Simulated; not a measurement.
TiGeO in space group P4/nmm (No. 129; Ti on 2c, Ge on 2a, O on 2c) at seven volumes, r²SCAN in a plane-wave PAW code, shape and atoms relaxed at each. One row is withheld.

```
V (Å³/atom)  P (GPa)
-----------  -------
11.500         17.19
11.879         10.37
12.258          4.70
12.637          0.00
13.016         -3.84
13.396         -6.97
13.775             ?
```

Problem. Fit the shown pressures and predict the withheld one.

Solution. Third-order Birch–Murnaghan: P = (3/2)B₀(x^(7/2) − x^(5/2))[1 + (3/4)(B′ − 4)(x − 1)] with x = (V₀/V)^(2/3). Least squares on the six rows gives V₀ = 12.639 Å³/atom, B₀ = 140.8 GPa, B′ = 5.45. At V = 13.775, x = 0.9442 and P = -9.58 GPa. The run itself gave -9.46 GPa.

The start of the workflow was typed in or built on a structure type; neither database checked (COD, Materials Project) lists it. Whether it is the stable phase at ambient conditions was not checked. The cell was relaxed with r²SCAN under the symmetry of its start; its stability against distortions is not shown here. The workflow began spin-polarised, and a first relaxation on a coarser k-mesh left about 0.18 μB on each Ti; the seven volumes were run without spin polarisation. The volume moved by -18 % from the start of the relaxation.

Potentials: the earlier of the program's two PAW sets. The files were generated under PBE; for other functionals the program regenerates the frozen cores, and for LDA and PBEsol the local potential too.
